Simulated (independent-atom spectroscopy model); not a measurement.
# SiCu₄P₈: ion backscattering

Material: SiCu₄P₈, density 4.178 g/cm³ (from a DFT-relaxed cell). Simulated ion backscattering from a thin film (Rutherford cross sections with L'Ecuyer screening, mean atomic weights, no energy loss or resonances); ideal resolution, and atoms about as light as the ion give no peak.

Conditions: 2 MeV ⁴He ions, scattering angle 165°.

| energy (keV) | assignment | relative intensity | kinematic factor | cross section (b/sr) |
| --- | --- | --- | --- | --- |
| 1138 | Si | 5.7 | 0.5688 | 0.252 |
| 1200 | P | 52.3 | 0.5999 | 0.292 |
| 1561 | Cu | 100.0 | 0.7804 | 1.11 |

**Question.** How do the shares of the listed intensity compare with the atomic fractions?

**Answer.** Cu: 63.3 % of the intensity, 30.8 % of the atoms; P: 33.1 % of the intensity, 61.5 % of the atoms; Si: 3.6 % of the intensity, 7.7 % of the atoms. The Rutherford cross section grows roughly as Z².
